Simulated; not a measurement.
Rh (fcc (Cu type), Fm-3m) at seven volumes, the unnamed program at the LDA level (PAW), scaled uniformly. One row is withheld.

```
V (Å³/atom)  P (GPa)
-----------  -------
12.037         38.00
12.434         22.99
12.830         10.46
13.227          0.00
13.624         -8.72
14.021             ?
14.418        -21.98
```

**Question.** Fit the shown pressures and predict the withheld one.

**Answer.** P = (3/2)B₀(x^(7/2) − x^(5/2))[1 + (3/4)(B′ − 4)(x − 1)] with x = (V₀/V)^(2/3). Least squares on the six rows gives V₀ = 13.227 Å³/atom, B₀ = 317 GPa, B′ = 5.07. At V = 14.021, x = 0.9619 and P = -15.94 GPa. The run itself gave -15.96 GPa.

The cell was relaxed with LDA under the symmetry of its start. No spin polarisation was allowed.

Potentials: the earlier of the program's two PAW sets. The files were generated under PBE; for other functionals the program regenerates the frozen cores, and for LDA and PBEsol the local potential too.
